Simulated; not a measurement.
KH (CsCl type), relaxed with r2SCAN, was run under altered settings. All numbers are computed, without spin polarisation but where a row says otherwise.

```
K H
1.0
     3.36441    0.00000    0.00000
     0.00000    3.36441    0.00000
     0.00000    0.00000    3.36441
K H
1 1
Direct
  0.00000 0.00000 0.00000
  0.50000 0.50000 0.50000
```

The base run's other keys:
```yaml
kpoints:
  mp_grid: { grid: [4, 4, 4] }
hamiltonian:
  xc: hse06
scf:
  occupations: { method: fixed }
  n_extra_bands: 4
```

It takes 10 iterations with 739 plane waves at 420 eV and 10 k points, and leaves a mean stress of +0.42 GPa. The gap over this mesh is 3.197 eV. It ran on 4 threads of Arm Neoverse N1, on a shared host.

Outcomes, with energy and stress as changes against the base:
```tsv
setting	outcome	ΔF (meV/atom)	Δ mean stress (GPa)	gap on the mesh (eV)	iterations	wall time
PBE hybrid, exx coeff 0.75, omega 0.3 1/Å	converged	–	-0.6	4.586	16	6 s
PBE hybrid, exx coeff 0.35, omega 0.3 1/Å	converged	–	-0.1	3.299	10	5 s
PBE hybrid, exx coeff 0.3, unscreened	converged	–	-0.1	4.247	12	4.7 s
PBE hybrid, exx coeff 1.0, omega 0.3 1/Å	converged	–	-1.0	5.426	15	6 s
PBE hybrid, exx coeff 1.5, omega 0.2078 1/Å	refused	–	–	–	–	0.04 s
kpoints.mp_grid.grid: [5, 5, 5]	converged	-1.9	0.0	4.218	10	7 s
```
A dash marks a value that wasn't obtained or can't be compared. Stress is positive in compression. The base took 4.8 s.

- PBE hybrid, exx coeff 0.75, omega 0.3 1/Å. That is 75 % exact exchange, screened with ω = 0.3 1/Å, against HSE06's 25 % screened at 0.208 1/Å. The mean stress moves by -0.6 GPa and the gap on the mesh by +1.389 eV (to 4.586). Totals of different functionals aren't comparable.
- PBE hybrid, exx coeff 0.3, unscreened. That is 30 % exact exchange, at all ranges, against HSE06's 25 % screened at 0.208 1/Å. The mean stress moves by -0.1 GPa and the gap on the mesh by +1.050 eV (to 4.247). Totals of different functionals aren't comparable.
- PBE hybrid, exx coeff 1.0, omega 0.3 1/Å. That is 100 % exact exchange, screened with ω = 0.3 1/Å, against HSE06's 25 % screened at 0.208 1/Å. The mean stress moves by -1.0 GPa and the gap on the mesh by +2.230 eV (to 5.426). Totals of different functionals aren't comparable.
- PBE hybrid, exx coeff 1.5, omega 0.2078 1/Å. The program doesn't start. Error: invalid value for `hamiltonian.xc.exx.coeff`: must be finite and in (0, 1]; got 1.5
- kpoints.mp_grid.grid: [5, 5, 5]. The free energy moves by -1.9 meV an atom, the mean stress by 0.0 GPa and the gap on the mesh by +1.021 eV (to 4.218). The gap changes mostly because other points are sampled; a mesh that misses a band edge overestimates it. 

The program warns that its thresholds are loose for a hybrid's stress.

The meshes of the hybrids are coarse, so their gaps aren't converged to the digits shown.
